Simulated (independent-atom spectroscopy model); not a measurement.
## Photoelectron survey of Sc₃IrC₄

Material: Sc₃IrC₄, density 6.732 g/cm³ (from a cell in the Crystallography Open Database). Simulated without chemical shifts from Dirac-Slater cross sections, dipole angular factors and TPP-2M paths; analyser transmission is flat. The TPP-2M gap parameter is set to 0, which shortens the paths if the solid is an insulator. Listed are full shells bound by more than 14 eV, with kinetic energy above 150 eV and area above 1 % of the strongest (a doublet is listed only if both partners pass the cuts on binding and kinetic energy, and then whole if its stronger partner passes 1 %); Auger lines and the 2s levels of N, O and F are left out, and shallow levels are bands in real solids.

Conditions: photon energy 1486.7 eV, 54.7° between source and analyser.

```csv
binding energy (eV),assignment,relative intensity
18.0,C 2s,1.9
28.3,Sc 3p,19.5
48.0,Ir 5p3/2,9.9
51.1,Sc 3s,12.3
60.8,Ir 4f7/2,76.3
63.0,Ir 5p1/2,4.2
63.8,Ir 4f5/2,59.9
95.2,Ir 5s,4.3
284.2,C 1s,34.6
296.3,Ir 4d5/2,94.0
311.9,Ir 4d3/2,64.0
398.7,Sc 2p3/2,100.0
403.6,Sc 2p1/2,51.3
495.8,Ir 4p3/2,42.6
498.0,Sc 2s,66.4
577.8,Ir 4p1/2,15.1
691.1,Ir 4s,12.3
```

Q: How do the shares of the listed intensity compare with the atomic fractions?

A: Ir: 57.2 % of the intensity, 12.5 % of the atoms; Sc: 37.3 % of the intensity, 37.5 % of the atoms; C: 5.4 % of the intensity, 50.0 % of the atoms. Subshell cross sections and mean free paths differ from peak to peak.
